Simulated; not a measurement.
The relaxed structure here is a generated cell of Zr: the first start was made by placing the elements on the sites of a structure type, and the end was not matched to a known phase here, so it may be hypothetical. Known forms of Zr include space group No. 194.

The end point of a relaxation of Zr. Level of theory: r2SCAN (plane waves to 500 eV, PAW, scalar-relativistic).

```
CELL_PARAMETERS angstrom
      3.00680     0.00000     0.00000
     -1.50340     2.60397     0.00000
      0.00000     0.00000     3.03294
ATOMIC_POSITIONS crystal
  Zr 0.00000 0.00000 0.00000
```

Task: Find the space group and the Wyckoff positions (tolerance 0.01 Å).

Result: Space group P6/mmm (No. 191); a = 3.007 Å, b = 3.007 Å, c = 3.033 Å, α = 90.00°, β = 90.00°, γ = 120.00°

| atom | site | symmetry | x | y | z |
|---|---|---|---|---|---|
| Zr | 1a | 6/mmm | 0.0000 | 0.0000 | 0.0000 |

This is the AFLOW prototype A_hP1_191_a (A_f, as in Sn).

Task: Give the shortest distances between elements (the closest pairs, up to four, under 3.6 Å).

Result: Zr–Zr 3.01 Å.

- Volume per atom = 23.75 Å³
- Band gap = zero (metallic)
- Density of states at the Fermi level = about 0.63 states/eV/atom (0.05 eV Fermi–Dirac broadening, 18×18×15 k-mesh)

No spin polarisation in the result.

The run could not lose the symmetry of its start, so the end can be a saddle point.

It was reached from a disturbed copy of a I4₁/amd (No. 141) cell (AFLOW prototype A_tI4_141_a (A5, as in Sn)), against which it lies -0.11 eV/atom.
